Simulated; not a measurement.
The relaxed structure here is a generated cell of WS2: the first start was made by placing the elements on the sites of a structure type, and the end was not matched to a known phase here, so it may be hypothetical. Known forms of WS2 include space group No. 194.

The end point of a relaxation of WS2. Space group P4₂/mnm (No. 136), rutile type. All values below come from PBE (plane waves to 420 eV, PAW, scalar-relativistic).

```xyz
6
Lattice="5.8780 0.0000 0.0000 0.0000 5.8780 0.0000 0.0000 0.0000 3.2314" Properties=species:S:1:pos:R:3 pbc="T T T"
W      2.9390     2.9390     1.6157
W      0.0000     0.0000     0.0000
S      4.6242     4.6242     1.6157
S      1.6852     4.1927     0.0000
S      4.1927     1.6852     0.0000
S      1.2538     1.2538     1.6157
```

```json
{
 "volume_per_atom": "18.61 Å³",
 "band_gap": "zero (metallic)",
 "Density of states at the Fermi level": "about 0.57 states/eV/atom (0.05 eV Fermi–Dirac broadening, 8×8×14 k-mesh)",
 "shortest_distances": "S–W 2.38 Å; W–W 3.23 Å; S–S 3.23 Å",
 "k-mesh": "8×8×14"
}
```

Band energies at high-symmetry points (eV from the Fermi level; labels of this space group; no spin-orbit coupling), from −5 eV up to 2.0 eV:

```tsv
point	energies
Γ	-4.40 -4.40 -3.93 -3.93 -2.35 -2.10 -1.86 -1.46 -1.14 -1.14 -0.39 -0.16 -0.16 0.23
X	-4.66 -4.66 -3.86 -3.86 -1.87 -1.87 -1.87 -1.87 -0.96 -0.96 1.08 1.08 1.22 1.22
M	-4.06 -4.06 -3.97 -3.97 -3.90 -3.90 -2.50 -2.50 -2.23 -2.23 -1.15 -1.15 -0.13 -0.13
Z	-4.78 -4.78 -3.51 -3.51 -2.87 -2.87 0.64 0.64 1.20 1.20 2.01 2.01
R	-4.89 -4.89 -3.66 -3.66 -3.57 -3.57 -1.88 -1.88 -1.50 -1.50 1.73 1.73 1.95 1.95
A	-4.85 -4.85 -4.74 -4.74 -2.62 -2.62 -1.79 -1.79 0.02 0.02 0.15 0.15
```

The calculation was run without spin polarisation, so it does not test for magnetism.

The run could not lower the symmetry of its start; a shaken copy of this end point relaxes with PBE to Pnnm (No. 58), 0.03 eV/atom lower.
